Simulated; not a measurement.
B6As:
```
B6As
1.0
    3.06606     1.77019     3.96559
   -3.06606     1.77019     3.96559
    0.00000    -3.54038     3.96559
B As
12 2
Direct
  0.01508   0.01508   0.32495
  0.98492   0.98492   0.67505
  0.32495   0.01508   0.01508
  0.67505   0.98492   0.98492
  0.01508   0.32495   0.01508
  0.98492   0.67505   0.98492
  0.82174   0.27274   0.82174
  0.17826   0.72726   0.17826
  0.82174   0.82174   0.27274
  0.17826   0.17826   0.72726
  0.27274   0.82174   0.82174
  0.72726   0.17826   0.17826
  0.60036   0.60036   0.60036
  0.39964   0.39964   0.39964
```

Relaxed with r²SCAN. Special points in fractions of this cell's reciprocal vectors: Γ (0.000, 0.000, 0.000); T (0.500, 0.500, 0.500); H2 (0.700, 0.300, 0.500); H0 (0.500, -0.300, 0.300); L (0.500, 0.000, 0.000); S0 (0.400, -0.400, 0.000); S2 (0.600, 0.000, 0.400); F (0.500, 0.000, 0.500).

**Question.** List the band energies nearest the valence-band maximum at these points for plane-wave PAW r²SCAN.

**Answer.** In eV from the valence-band maximum; about four levels below and three above (degenerate sets whole), none deeper than 8.9 eV; points with the same levels are listed once.

```
k                          below           above
--  ----------------------------  --------------
Γ        -0.22 -0.22 -0.08 -0.08  4.79 5.09 5.09
T   -0.86 -0.86 -0.83 -0.83 0.00  2.97 3.96 4.04
H2       -1.37 -1.29 -1.26 -0.75  4.06 4.26 4.82
L        -1.42 -1.41 -1.17 -0.11  2.88 4.49 4.96
S0       -1.46 -1.35 -0.92 -0.27  3.75 4.22 5.11
F        -1.65 -1.03 -0.73 -0.29  3.69 4.76 5.08
```

Space group R-3m. The first step of the workflow began from a Materials Project structure, measured or hypothetical; the Crystallography Open Database copy checked does not list it. Its standing as an ambient phase is unchecked. The r²SCAN relaxation kept the symmetry of its start; of distortions, only those at the zone centre were tested. Spin–orbit coupling is left out wherever it is not named.

Potentials: the later of the program's two PAW sets.
